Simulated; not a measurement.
# Two states of TiTe

```
Ti Te
1.0
     6.02114    3.01057    3.01057
     3.01057    6.02114    3.01057
     3.01057    3.01057    6.02114
Ti Te
2 2
Direct
  0.00000 0.00000 0.00000
  0.50000 0.50000 0.50000
  0.25000 0.25000 0.25000
  0.75000 0.75000 0.75000
```

Single point with r2SCAN. Cutoff 500 eV, PAW datasets, 6×6×6 Γ-centred k mesh, fermi-dirac filling (width 0.1 eV).

State A: Ti1 up, Ti2 up (collinear spin). State B: Ti1 up, Ti2 down (collinear spin).

Q: Compare the two self-consistent states.

A: State B is lower by 23.0 meV an atom at zero smearing; in free energy at this smearing B lies -21.2 meV an atom from A.

```json
{"state": "A", "free energy (meV/atom)": "21.2", "largest moment in a small sphere (μB)": "1.71", "net moment (μB/cell)": "3.95", "gap on mesh (eV)": "metal", "pressure (GPa)": "-3.7", "largest force (eV/Å)": "0.00"}
{"state": "B", "free energy (meV/atom)": "0.0", "largest moment in a small sphere (μB)": "1.67", "net moment (μB/cell)": "0.00", "gap on mesh (eV)": "0.38", "pressure (GPa)": "-4.3", "largest force (eV/Å)": "0.00"}
```

Origin: a known structure type with other elements, at an estimated volume, so it need not be a known compound. Caveats: no spin-orbit coupling, which can shift this gap by tenths of an eV.

Time and hardware: of two timed runs behind this (inputs of 4 atoms), the shorter needed 13 min of wall time and the longer 16 min, on one thread (processor not recorded). Launch command: `dft run input.yaml --threads 1 --pin off --max-ram 2560MiB --backend cpu --events-out ev --progress --plain --runs-dir out`. The program was a development build.
